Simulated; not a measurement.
Input:

PbI$_{2}$ (CdI2 type)

```yaml
crystal:
  lattice:
    - [9.11802, 0.00000, 0.00000]
    - [-2.27951, 3.94822, 0.00000]
    - [0.00000, 0.00000, 6.97266]
  atoms:
    - { symbol: Pb, position: [0.00000, 0.00000, 0.00000] }
    - { symbol: Pb, position: [0.50000, 0.00000, 0.00000] }
    - { symbol: I, position: [0.16667, 0.66667, 0.27094] }
    - { symbol: I, position: [0.66667, 0.66667, 0.27094] }
    - { symbol: I, position: [0.33333, 0.33333, 0.72906] }
    - { symbol: I, position: [0.83333, 0.33333, 0.72906] }
```

In each cell atom 6 (I, nearest neighbour Pb at 3.240 Å; its periodic images, 4.6 Å or more away, move with it) moves by s·(0.577, 0.577, 0.577) (along Cartesian [111]), the rest being held.

Calculation: PBE-D3(BJ) (plane waves to 420 eV, PAW, scalar-relativistic). k mesh 7×7×4 (Γ-centred), Fermi-Dirac smearing 0.05 eV. E stands for the smeared free energy. PbI2 was relaxed with its symmetry unable to fall. Spin-orbit coupling is left out, though I and Pb are heavy. ΔE is measured from the undisplaced structure.

The scan covers s from -0.320 to 0.320 Å in 11 points.

**Question.** Is this a single well or a double well?

**Answer.** A single well with its minimum at or next to zero displacement.

**Question.** Is the energy the same for displacements of ±0.320 Å, and if not, which side lies higher?

**Answer.** Not even: the positive side lies higher at ±0.320 Å. With its periodic images moving along, the atom's site symmetry in this cell is m.

**Question.** What is the energy change at s = 0.320 Å?

**Answer.** 152.0 meV/cell.

**Question.** What force acts on the atom along the line at s = -0.320 Å?

**Answer.** 0.641 eV/Å.

**Question.** What is the force constant k = d²E/ds² of this move at s = 0?

**Answer.** 2.52 eV/Å².

(A displaced cell: forces are minus the slopes of the energy, force constants its curvatures, and phonons follow from these.)
